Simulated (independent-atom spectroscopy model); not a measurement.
X-ray reflectivity of Ta / Al / Ga₂O₃ / ZnSe / InP

Model calculation of the specular X-ray reflectivity by Parratt recursion with Névot-Croce roughness and Henke factors; no beam divergence or background; θ is the grazing angle of incidence, not 2θ. Photon energy 17479.3 eV; layers from the top.

| layer | density (g/cm³) | thickness (nm) | roughness of its top (nm) |
| --- | --- | --- | --- |
| Ta | 14.54 | 3.1 | 0.26 |
| Al | 2.59 | 10 | 0.46 |
| Ga₂O₃ | 5.2 | 2.46 | 0.24 |
| ZnSe | 4.99 | 17.2 | 0.37 |
| InP | 4.81 | substrate | 0.38 |

(θ (°), log₁₀ R): (0.060, -0.03), (0.070, -0.03), (0.080, -0.04), (0.090, -0.05), (0.100, -0.05), (0.110, -0.07), (0.120, -0.09), (0.130, -0.17), (0.140, -1.12), (0.150, -0.42), (0.160, -0.34), (0.170, -0.37), (0.180, -0.42), (0.190, -0.45), (0.200, -0.50), (0.210, -0.58), (0.220, -0.67), (0.230, -0.78), (0.240, -0.86), (0.250, -0.92), (0.260, -0.98), (0.270, -1.03), (0.280, -1.05), (0.290, -1.06), (0.300, -1.06), (0.310, -1.07), (0.320, -1.10), (0.330, -1.14), (0.340, -1.20), (0.350, -1.26), (0.360, -1.32), (0.370, -1.40), (0.380, -1.49), (0.390, -1.59), (0.400, -1.69), (0.410, -1.77), (0.420, -1.81), (0.430, -1.85), (0.440, -1.88), (0.450, -1.91), (0.460, -1.94), (0.470, -1.96), (0.480, -1.99), (0.490, -2.03), (0.500, -2.10), (0.510, -2.19), (0.520, -2.31), (0.530, -2.43), (0.540, -2.55), (0.550, -2.67), (0.560, -2.81), (0.570, -2.95), (0.580, -3.07), (0.590, -3.13), (0.600, -3.14), (0.610, -3.13), (0.620, -3.15), (0.630, -3.21), (0.640, -3.29), (0.650, -3.38)

The reflectivity stays below one half from 0.14° on. Away from its ends the grid shows 1 minimum deeper than 0.02 in log₁₀ R, and log₁₀ R is -3.4 at 0.65°.
